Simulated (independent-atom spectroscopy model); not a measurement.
Tb₇MnI₁₂: electron backscattering and penetration

Material: Tb₇MnI₁₂, density 5.867 g/cm³ (from a DFT-relaxed cell). Monte Carlo simulation with 6000 electron tracks, free-atom Dirac elastic cross sections and the Joy-Luo stopping power; no straggling, secondaries or channelling.

Beam tilt 0° from the normal.

| beam (keV) | backscatter coefficient | mean exit energy / beam energy | depth holding 99 % of tracks (nm) | median deposition depth (nm) | radius holding 90 % of exits (nm) |
| --- | --- | --- | --- | --- | --- |
| 3 | 0.42 | 0.73 | 100 | 28 | 45 |
| 5 | 0.41 | 0.74 | 200 | 57 | 99 |
| 15 | 0.42 | 0.75 | 1000 | 310 | 540 |

Run: 0.90 s of CPU time on 1 thread of Intel(R) Xeon(R) Processor @ 2.60GHz (shared host), peak memory 0.87 GiB.
